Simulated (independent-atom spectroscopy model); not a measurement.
Calculated thin-foil intensities (RBEB ionisation, xraylib yields and rates) for an ideal detector. Only a fixed set of main lines is modelled (Kα, Kβ; from Sc Lℓ, Lη, Lα, Lβ1-4,6,15, Lγ1-3; from Gd Mα and Mβ, which are rough), and Siegbahn partners within 80 eV are merged at their weighted mean. Lines under 0.5 % are left out. Conditions: 200 keV beam, spectrum up to 20 keV.

**Question.** Which composition gives this spectrum?

```csv
energy (keV),relative intensity
0.525,85.6
0.556,8.4
0.568,2.5
0.637,63.2
0.648,19.5
0.720,3.8
1.582,0.58
1.806,14.5
1.872,6.2
1.943,0.87
5.895,100.0
6.490,13.4
14.142,8.5
15.832,1.3
```

In this model the signal per atom, relative to the largest, is 0.490 for the peak at 0.525, 0.982 for the peak at 5.895, 1.00 for the peak at 1.806.

A. Sr₃Mn₂O₇
B. Sr₂MnO₄
C. Sr₂Mn₂O₅
D. SrMn₇O₁₂

**Answer.** D. Assignments: 0.525 O Kα1,2, 0.556 Mn Lℓ, 0.568 Mn Lη, 0.637 Mn Lα1,2, 0.648 Mn Lβ1, 0.720 Mn Lβ3,4, 1.582 Sr Lℓ, 1.806 Sr Lα1,2, 1.872 Sr Lβ1, 1.943 Sr Lβ3,4, 5.895 Mn Kα1,2, 6.490 Mn Kβ1,3, 14.142 Sr Kα1,2, 15.832 Sr Kβ1,3. Intensity over signal per atom gives O 85.6/0.490 ≈ 170, Mn 100.0/0.982 ≈ 100, Sr 14.5/1.00 ≈ 15, in the ratio 12 : 7 : 1.
